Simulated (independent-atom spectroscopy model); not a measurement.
Photoelectron survey of LiBeBO₃

Material: LiBeBO₃, density 2.423 g/cm³ (from a cell in the Crystallography Open Database). Simulated survey. Each area is atoms × Dirac-Hartree-Slater cross section × dipole angular factor (unpolarised light) × TPP-2M mean free path, with flat transmission and tabulated elemental binding energies, so there are no chemical shifts. The TPP-2M gap parameter is set to 0, which shortens the paths if the solid is an insulator. Listed are full shells bound by more than 14 eV, with kinetic energy above 150 eV and area above 1 % of the strongest (a doublet is listed only if both partners pass the cuts on binding and kinetic energy, and then whole if its stronger partner passes 1 %); Auger lines and the 2s levels of N, O and F are left out, and shallow levels are bands in real solids.

Conditions: photon energy 1253.6 eV, 90° between source and analyser.

Peaks as binding energy (eV) (assignment, relative intensity): 54.7 (Li 1s, 1.0), 111.5 (Be 1s, 3.3), 188.0 (B 1s, 7.7), 532.0 (O 1s, 100.0).

Question: How do the shares of the listed intensity compare with the atomic fractions?

Answer: O: 89.3 % of the intensity, 50.0 % of the atoms; B: 6.9 % of the intensity, 16.7 % of the atoms; Be: 3.0 % of the intensity, 16.7 % of the atoms; Li: 0.9 % of the intensity, 16.7 % of the atoms. Subshell cross sections and mean free paths differ from peak to peak.
